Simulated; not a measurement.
Relaxed-ion elastic tensor of TiS$_{2}$ (CdI2 type, P-3m1) in GPa (Voigt order), r²SCAN+D4 in a plane-wave PAW code; density 3.18 g/cm³, 19.50 Å³ per atom.

```json
[
 {"": "1", "1": "156", "2": "31.1", "3": "8.1", "4": "-2.7", "5": "0.0", "6": "0.0"},
 {"": "2", "1": "31.1", "2": "156", "3": "8.1", "4": "2.7", "5": "0.0", "6": "0.0"},
 {"": "3", "1": "8.1", "2": "8.1", "3": "35.6", "4": "0.0", "5": "0.0", "6": "0.0"},
 {"": "4", "1": "-2.7", "2": "2.7", "3": "0.0", "4": "11.6", "5": "0.0", "6": "0.0"},
 {"": "5", "1": "0.0", "2": "0.0", "3": "0.0", "4": "0.0", "5": "11.6", "6": "-2.7"},
 {"": "6", "1": "0.0", "2": "0.0", "3": "0.0", "4": "0.0", "5": "-2.7", "6": "62.4"}
]
```

Is the crystal mechanically stable?

Yes: the smallest eigenvalue of C is 11.5 GPa.

Work out the Voigt, Reuss and Hill averages.

K_V = 49.1, K_R = 28.9, K_H = 39.0; G_V = 37.1, G_R = 19.9, G_H = 28.5 GPa.

Give Young's modulus, Poisson's ratio, Pugh's ratio and the universal anisotropy index.

E = 9KG/(3K + G) = 68.8 GPa; ν = 0.21; K/G = 1.37 (brittle by the Pugh limit of 1.75); A_U = 5G_V/G_R + K_V/K_R − 6 = 5.04.

Estimate the sound speeds and the Debye temperature.

v_l = √((K + 4G/3)/ρ) = 4920 m/s, v_t = √(G/ρ) = 2990 m/s, mean 3310 m/s; Θ = (h/k)(3n/4πV)^(1/3) v_m = 366 K.

How much does each axis shrink under pressure?

Linear compressibilities β_i = Σ_j S_ij (j = 1 to 3): x 4.2, y 4.2, z 26 per TPa.

The cell was relaxed with r²SCAN+D4 under the symmetry of its start; phonons on a q-mesh show no instability. No spin polarisation was allowed.

Potentials: the earlier of the program's two PAW sets.
